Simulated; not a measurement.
Question: BaGaSiH in space group P3m1 (No. 156; Ba on 1a, Ga on 1c, Si on 1b, H on 1c) is relaxed with DFT-LDA with PAW potentials. What lattice parameters of the conventional cell result?

Answer: a = 4.210 Å, c = 5.033 Å.

Question: Give the free coordinates with the occupied sites.

Answer: In one choice of origin and axes:

```json
[
 {"atom": "Ba", "site": "1a", "symmetry": "3m.", "x": "0.0000", "y": "0.0000", "z": "0.9988"},
 {"atom": "Ga", "site": "1c", "symmetry": "3m.", "x": "0.6667", "y": "0.3333", "z": "0.5374"},
 {"atom": "Si", "site": "1b", "symmetry": "3m.", "x": "0.3333", "y": "0.6667", "z": "0.4570"},
 {"atom": "H", "site": "1c", "symmetry": "3m.", "x": "0.6667", "y": "0.3333", "z": "0.8805"}
]
```

Question: Is it a metal or does it have a gap at this level?

Answer: A gap of 0.41 eV, indirect.

The first step of the workflow began from a Materials Project structure, measured or hypothetical; the Crystallography Open Database files this formula in space group No. 156, but the cells were not matched. Whether it is the stable phase at ambient conditions was not checked. The LDA relaxation kept the symmetry of its start; phonons on a q-mesh show no instability. Spin–orbit coupling is left out wherever it is not named.

Potentials: the later of the program's two PAW sets.
